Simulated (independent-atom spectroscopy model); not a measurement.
**X-ray reflectivity of WSe₂ / Al₂O₃**

Simulated: specular X-ray reflectivity by Parratt recursion with Névot-Croce roughness and Henke factors; no beam divergence or background; θ is the grazing angle of incidence, not 2θ. Photon energy 8047.8 eV; layers from the top.

| layer | density (g/cm³) | thickness (nm) | roughness of its top (nm) |
| --- | --- | --- | --- |
| WSe₂ | 8 | 1.75 | 0.19 |
| Al₂O₃ | 3.95 | substrate | 0.58 |

```
θ (°)  log₁₀ R
  0.1    -0.01
 0.15    -0.02
  0.2    -0.03
 0.25    -0.04
  0.3    -0.50
 0.35    -1.01
  0.4    -1.31
 0.45    -1.53
  0.5    -1.70
 0.55    -1.85
  0.6    -1.98
 0.65    -2.10
  0.7    -2.21
 0.75    -2.31
  0.8    -2.40
 0.85    -2.50
  0.9    -2.58
 0.95    -2.67
    1    -2.75
 1.05    -2.84
  1.1    -2.92
 1.15    -3.00
  1.2    -3.08
 1.25    -3.16
  1.3    -3.24
 1.35    -3.32
  1.4    -3.39
 1.45    -3.47
  1.5    -3.55
 1.55    -3.63
  1.6    -3.70
 1.65    -3.78
  1.7    -3.85
 1.75    -3.93
  1.8    -4.00
 1.85    -4.07
  1.9    -4.14
 1.95    -4.21
    2    -4.27
 2.05    -4.33
```

The reflectivity stays below one half from 0.3° on. Away from its ends the grid shows no minima deeper than 0.02 in log₁₀ R, and log₁₀ R is -4.3 at 2.05°.
